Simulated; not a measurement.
The relaxed structure here is a generated cell of IrO2: the first start was made by placing the elements on the sites of a structure type, and the end was not matched to a known phase here, so it may be hypothetical. Known forms of IrO2 include space group No. 136.

The end point of a relaxation of IrO2. Space group P6₃/mmc (No. 194). The numbers are results of PBEsol (plane waves to 420 eV, PAW, scalar-relativistic), not measurements.

```xyz
6
Lattice="3.4037 0.0000 0.0000 -1.7018 2.9477 0.0000 0.0000 0.0000 5.9734" Properties=species:S:1:pos:R:3 pbc="T T T"
Ir     0.0000     1.9651     1.4934
Ir     1.7018     0.9826     4.4801
O      0.0000     0.0000     0.0000
O      0.0000     0.0000     2.9867
O      0.0000     1.9651     4.4801
O      1.7018     0.9826     1.4934
```

Volume per atom: 9.99 Å³
Band gap: no gap (metallic)
Density of states at the Fermi level: about 1.0 states/eV/atom (0.05 eV Fermi–Dirac broadening, 16×16×8 k-mesh)
Shortest distances: Ir–O 1.97 Å; O–O 2.47 Å; Ir–Ir 3.40 Å
k-mesh: 16×16×8

No spin polarisation in the result. A magnetic state may lie lower. No Hubbard U is applied.

The run could not lose the symmetry of its start, so the end can be a saddle point.

All atoms sit on sites fixed by symmetry, so only the cell could relax.
